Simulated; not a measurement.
**Two runs on BiAs**

The structure comes from a relaxation in the same program, started in the zincblende type. Whether it is a known phase or the ground state wasn't checked. The listed cell was then made from it by scaling, straining or moving an atom.

First run: DFT, PBE, all-electron LAPW, scalar-relativistic.

Command: `dft run input.yaml --threads 1 --pin off --max-ram 2048MiB --backend cpu --events-out ev --progress --plain --runs-dir out` The run took 75 s on 1 thread of Arm Neoverse V1 (shared host), peak memory 0.51 GiB.

```yaml
crystal:
  lattice:
    - [0.0, 3.3782855424, 3.3025598772]
    - [3.3782855424, 0.0, 3.3025598772]
    - [3.3782855424, 3.3782855424, 0.0]
  atoms:
    - { symbol: Bi, position: [0.0, 0.0, 0.0] }
    - { symbol: As, position: [0.25, 0.25, 0.25] }
kpoints:
  mp_grid: { grid: [10, 10, 10] }
scf:
  occupations: { method: fermi_dirac, width: 0.03 }
hamiltonian:
  xc: pbe
  pseudopotentials: { kind: all_electron, lapw: { basis_error: 0.001 } }
output:
  forces: true
  stress: true
  eigenvalues: true
```

Result: converged; pressure 0.01 GPa; no gap on the k mesh; 8 SCF iterations.

Spin–orbit coupling is left out, though it moves levels of the heavy atoms by tenths of an eV or more.

The input is then changed:

```diff
@@ -10,5 +10,6 @@
   mp_grid: { grid: [10, 10, 10] }
 scf:
-  occupations: { method: fermi_dirac, width: 0.03 }
+  occupations: { method: cold, width: 0.2 }
+  mixing: { preconditioner: kerker_dos }
 hamiltonian:
   xc: pbe
```

Question: What does the second run give?

Answer: It converged; energy at zero smearing -0.4 meV/atom from the first run; pressure 0.02 GPa; no gap on the k mesh; 9 SCF iterations.

The results part of its log:

```
SCF 1 converged in 9 iterations: F = -647229.483995 eV  dr2 = 2.87e-8
SCF converged after 9 iterations
Stability not checked: this state was not tested for a lower state beside it, because cold or Methfessel-Paxton smearing, or corrected tetrahedra, fill the levels in a way that the test cannot read (fill_not_monotonic; see scf.lower_state_search)
Free energy (F): -647229.483995 eV
Harris-Foulkes:  -647229.483995 eV  (|F-HF|=6.48e-8)
Internal energy: -647229.488311 eV  (E = F + TS)
E sigma→0 (E₀):  -647229.485434 eV
Entropy (-TS):   0.004316 eV (2.158 meV/atom)
Fermi energy:    8.389417 eV
--- Per-component energies (eV) ---
  E_band       = -4209.838504
  E_kinetic    = 740931.225085
  E_xc         = -13086.042053
  E_electrostatic = -1375074.671343  (all electrons and nuclei)
  E_smearing   = 0.004316  (= −TS)
  E_closure    = 0.000000  (closes the sum)
  E_atoms      = -647221.365816  (free atoms, spherical and without spin; not in F)
  Σ components = -647229.483995   (vs F -647229.483995, Δ=0.00e0)
  Basis errors (estimates in eV, not in F): energy 4.1e-4 per atom: plane waves 3.9e-4 (2.3e-4 summed), levels above the bands 0.0e0, relativity 5.3e-8, radial functions 2.3e-5, core shells 5.2e-8; eigenvalues (radial functions only) 1.0e-6; not estimated: angular momenta, meshes, grids; target (lapw.basis_error) 1.0e-3; muffin-tin radii As 1.388 Å, Bi 1.516 Å
--- Forces (eV/Å), atoms counted from 1 ---
  atom   1  Bi     0.00000000    -0.00000000     0.00000000
  atom   2  As    -0.00000000     0.00000000    -0.00000000
  max |Σ_I F_I| component: 1.39e-17 eV/Å
--- Stress (GPa, compression-positive) ---
        0.041539       0.000000      -0.000000
        0.000000       0.041539       0.000000
       -0.000000       0.000000      -0.013631
  P = ⅓ Tr σ = 0.0231 GPa (0.231 kbar)
--- Band table (eV; the first three rows and the last of 102) ---
  k-point 0: bands = ["-176.6167", "-144.9207", "-140.0495", "-140.0495", "-140.0483", "-140.0479", "-140.0476", "-140.0476", "-140.0475", "-119.9906", "-119.9906", "-119.9842", "-83.1764", "-83.1764", "-83.1744", "-27.0253", "-27.0221", "-27.0203", "-27.0203", "-27.0155", "-14.5563", "-14.5553", "-14.5553", "-14.5395", "-14.5365", "-4.4278", "1.4195", "6.8041", "6.8041", "6.9331", "9.2794", "9.3783", "9.3783", "12.3724", "15.8028", "16.1017"]
  k-point 1: bands = ["-176.6167", "-144.9207", "-140.0495", "-140.0495", "-140.0483", "-140.0479", "-140.0476", "-140.0476", "-140.0475", "-119.9906", "-119.9906", "-119.9842", "-83.1764", "-83.1764", "-83.1744", "-27.0253", "-27.0221", "-27.0203", "-27.0203", "-27.0155", "-14.5563", "-14.5551", "-14.5548", "-14.5394", "-14.5365", "-4.3565", "1.2060", "6.6891", "6.7222", "6.8241", "9.4054", "9.5265", "9.5373", "12.8137", "15.3774", "15.5947"]
  k-point 2: bands = ["-176.6167", "-144.9207", "-140.0495", "-140.0495", "-140.0483", "-140.0479", "-140.0476", "-140.0476", "-140.0475", "-119.9906", "-119.9906", "-119.9842", "-83.1764", "-83.1764", "-83.1745", "-27.0253", "-27.0221", "-27.0203", "-27.0202", "-27.0155", "-14.5566", "-14.5543", "-14.5537", "-14.5392", "-14.5364", "-4.1506", "0.6612", "6.4384", "6.4931", "6.5612", "9.7996", "9.8834", "9.9980", "13.7077", "15.0508", "15.1997"]
  k-point 101: bands = ["-176.6167", "-144.9207", "-140.0495", "-140.0495", "-140.0483", "-140.0479", "-140.0476", "-140.0476", "-140.0475", "-119.9906", "-119.9906", "-119.9842", "-83.1764", "-83.1764", "-83.1745", "-27.0254", "-27.0220", "-27.0201", "-27.0201", "-27.0155", "-14.5650", "-14.5460", "-14.5460", "-14.5395", "-14.5363", "-2.3938", "-1.9495", "5.0374", "5.0374", "7.8544", "7.9686", "13.0667", "13.0667", "14.5300", "15.6801", "17.7813"]
```
